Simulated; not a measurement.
Formation energy of antiAuCu3-structured Th3Co

Level of theory: DFT, PBEsol, scalar-relativistic, collinear spin; plane waves to 420 eV with PAW datasets, 8×8×8 k-mesh, Gaussian smearing of 0.05 eV. The datasets are the program's generated set soft_2.

The start was a prototype's sites filled with these elements, not a measured cell.

It takes space group Pm-3m (No. 221, cubic). The conventional cell has a = 4.674 Å, b = 4.674 Å, c = 4.674 Å, α = 90.00°, β = 90.00°, γ = 90.00°. Th (site symmetry 4/mmm) has 8 Th at 3.30 Å and 4 Co at 3.30 Å as nearest neighbours. Around Co (site symmetry m-3m) lie 12 Th at 3.30 Å. (Neighbours are counted to 15 % beyond the shortest distance.)

The elements were computed in their standard states with the same datasets, cutoff and functional (metals past bismuth relaxed, though not below 94.5 % of their measured volumes, the rest of the way estimated from pressure and bulk modulus). The compound's run is ferromagnetic, with site spin moments Co 1.44 μB. Absolute energies hang on the potentials; compare differences alone.

Energy of the relaxed cell (4 atoms, smearing extrapolated to zero): -44259.806 eV. Elements, in eV/atom: Th -13056.138, Co -5092.993.

Task: What is the formation energy?

Result: [-44259.806 − (3 × -13056.138 + 1 × -5092.993)] / 4 = 0.40 eV/atom, or 39 kJ per mole of atoms.

The value is for 0 K, without zero-point energy. A positive value means that this structure is unstable even against the elements at this level.

The equation of state has an unusual shape (B0′ outside 2.8 to 7.5), so B0 is less sure. Spin–orbit coupling, which matters for such heavy elements, is left out. The run wasn't fully tested for a lower electronic state. Site moments are of spin, integrated over atomic spheres. Only parallel moments were tried, so the real magnetic order may be another.

Run times: 5 of the runs behind this (inputs of 4 atoms) took 11 to 20 s of wall time each (median 11 s), on 4 threads (processor not recorded). The program was a development build.
